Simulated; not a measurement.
BP (wurtzite)

```yaml
crystal:
  lattice:
    - [3.19084, 0.00000, 0.00000]
    - [-1.59542, 2.76335, 0.00000]
    - [0.00000, 0.00000, 5.29567]
  atoms:
    - { symbol: B, position: [0.66667, 0.33333, 0.50043] }
    - { symbol: B, position: [0.33333, 0.66667, 0.00043] }
    - { symbol: P, position: [0.66667, 0.33333, 0.87457] }
    - { symbol: P, position: [0.33333, 0.66667, 0.37457] }
```

Two coordinates are scanned: the volume, and the ratio of the stretch along z (the conventional c axis) to the stretch across it. Atoms keep their fractional coordinates.

These are r2SCAN (plane waves to 500 eV, PAW, scalar-relativistic) values and carry that method's errors. k mesh 12×12×6 (Γ-centred), Fermi-Dirac smearing 0.05 eV. Compression counts positive. As the atoms are clamped, bonds stretch with the cell, which overstates energies and stresses. BP was relaxed with its symmetry unable to fall. This structure of BP comes from the Materials Project and wasn't matched to a measured cell, so whether it has been observed is unchecked; the measured ambient cells at hand have space group No. 216.

```csv
σzz − σxx (GPa),V/V₀ = 0.960,V/V₀ = 0.973,V/V₀ = 0.987,V/V₀ = 1.000,V/V₀ = 1.013,V/V₀ = 1.027,V/V₀ = 1.040
(c/a)/(c/a)₀ = 0.960,[?],22.0,21.2,20.4,[?],19.0,18.3
(c/a)/(c/a)₀ = 0.973,14.9,14.4,13.8,13.3,12.8,12.4,11.9
(c/a)/(c/a)₀ = 0.987,7.4,7.1,6.8,6.5,6.3,6.0,5.8
(c/a)/(c/a)₀ = 1.000,0.1,0.1,0.0,0.0,0.0,-0.1,-0.1
(c/a)/(c/a)₀ = 1.013,-6.8,-6.6,-6.4,-6.2,-6.0,-5.9,-5.7
(c/a)/(c/a)₀ = 1.027,-13.5,-13.0,-12.6,-12.2,-11.8,-11.4,-11.1
(c/a)/(c/a)₀ = 1.040,[?],-19.2,-18.5,-17.9,-17.3,-16.8,-16.2
```

### Question
Some entries are withheld; supply them.

### Answer

- (c/a)/(c/a)₀ = 0.960, V/V₀ = 0.960: 22.9
- (c/a)/(c/a)₀ = 0.960, V/V₀ = 1.013: 19.7
- (c/a)/(c/a)₀ = 1.040, V/V₀ = 0.960: -19.8

(Under strain, the slope of the energy per volume gives the stress and its curvature an elastic modulus.)
